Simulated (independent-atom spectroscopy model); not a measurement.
Angle-resolved photoemission from 5.7 nm TiSi₂ on GaAs

Simulated: angle-resolved photoelectron peak ratio of a uniform film on a substrate, with effective attenuation lengths from TPP-2M inelastic mean free paths (nominal band gaps) corrected for elastic scattering by the single-scattering albedo, Dirac-Hartree-Slater cross sections, magic-angle geometry in the dipole approximation. Angles are from the surface normal. Film TiSi₂ (3.81 g/cm³) on GaAs (5.32 g/cm³), photon energy 5414.7 eV, peaks Ti 1s (film) and As 2p3/2 (substrate).

Attenuation lengths: 0.935 nm for the film peak in the film, 6.25 nm for the substrate peak in the film and 6.23 nm in the substrate.

The ratio is R = R∞·[1 − exp(−d/(L_f cos θ))]/exp(−d/(L_s cos θ)), with L_f and L_s the first two lengths and R∞ = 0.6355 the ratio of the bulk signals, which holds the third.

```csv
emission angle (°),film/substrate ratio
0,1.58
10,1.60
20,1.68
30,1.82
40,2.09
45,2.31
50,2.63
55,3.12
```
